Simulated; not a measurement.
MgCdS₂, ordered on the zincblende lattice (R3m) with 4 atoms a cell, relaxed with r2SCAN: 5 runs, each a calculation of independent-particle optics. The symmetry is R3m (No. 160, trigonal); a = 4.082 Å, c = 19.968 Å in the conventional setting, 24.01 Å³ an atom. Around Mg lie 4 S at 2.45–2.47 Å; around Cd lie 4 S at 2.53–2.54 Å; around S lie 3 Mg at 2.47 Å and 1 Cd at 2.54 Å; around S lie 1 Mg at 2.45 Å and 3 Cd at 2.53 Å. No spin polarisation. The prototype was imposed, so other structures may be more stable.

```xyz
4
Lattice="2.0409 1.1783 6.6562 -2.0409 1.1783 6.6562 0.0000 -2.3567 6.6562" Properties=species:S:1:pos:R:3 pbc="T T T"
Mg    2.0409    1.1783    6.6750
Cd    0.0000    0.0000    9.9646
S     0.0000    0.0000    7.4208
S     0.0000    0.0000   17.5406
```

On meshes this coarse, single peaks can be features of the mesh. No local fields, no excitons; the zone sum runs over the cells of the mesh, and ε∞ includes the bands left out of the spectrum. Up to four peaks are listed, those above 15 % of the tallest and inside the complete range; the four can differ from row to row. Rows marked drawn have settings drawn at random (some not listed).

| functional | k mesh | broadening (eV) | scissors (eV) | range (eV) | settings | direct gap on the mesh before scissors (eV) | ε∞ xx | ε∞ yy | ε∞ zz | complete up to (eV) | tallest peaks of mean ε₂ (eV) |
| --- | --- | --- | --- | --- | --- | --- | --- | --- | --- | --- | --- |
| PBE | 6×6×6 | 0.1 | 0.00 | 0–14 | chosen | 1.92 | 5.35 | 5.35 | 5.37 | 14.0 | 5.45 6.05 7.05 7.70 |
| r2SCAN | 6×6×6 | 0.1 | 0.00 | 0–14 | chosen | 2.42 | 4.77 | 4.77 | 4.80 | 14.0 | 5.90 6.55 7.55 8.20 |
| PBE | 6×6×6 | 0.1 | 1.03 (to HSE06) | 0–14 | chosen | 1.92 | 4.70 | 4.70 | 4.73 | 14.0 | 6.50 7.10 8.05 8.70 |
| PBEsol | 6×6×6 | 0.03 | 0.00 | 0–20 | drawn | 1.78 | 5.55 | 5.55 | 5.57 | 20.0 | 5.30 5.60 5.90 7.60 |
| r2SCAN | 4×4×4 | 0.05 | 0.00 | 0–30 | drawn | 2.42 | 4.77 | 4.77 | 4.80 | 30.0 | 5.90 6.15 7.90 8.20 |

The runs are scalar-relativistic, without spin-orbit coupling.

Timing: 5 timed runs behind this (inputs of 4 atoms) needed 43 to 99 s of wall time each (median 49 s), on 4 threads of Arm Neoverse V1. Launch command: `dft run input.yaml --threads 4 --pin off --max-ram 3686MiB --backend cpu --events-out ev --progress --plain --runs-dir out`. The hosts were shared, so the times are rough. The program was a development build.
